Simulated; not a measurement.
Consider the following.

ZnO:
Space group P6₃mc (No. 186); a = b = 3.250 Å, c = 5.222 Å, α = β = 90.00°, γ = 120.00°

```json
[
 {"atom": "Zn", "site": "2b", "symmetry": "3m.", "x": "0.6667", "y": "0.3333", "z": "0.0029"},
 {"atom": "O", "site": "2b", "symmetry": "3m.", "x": "0.3333", "y": "0.6667", "z": "0.1223"}
]
```

This is the HSE06-relaxed structure.

All from the unnamed program at the HSE06 level (PAW), unless another level is named. Give the Bader charges.

Zn +1.30, O -1.30 e.

Space group P6_3mc (wurtzite). The cell was relaxed with HSE06 under the symmetry of its start.

Potentials: the later of the program's two PAW sets.
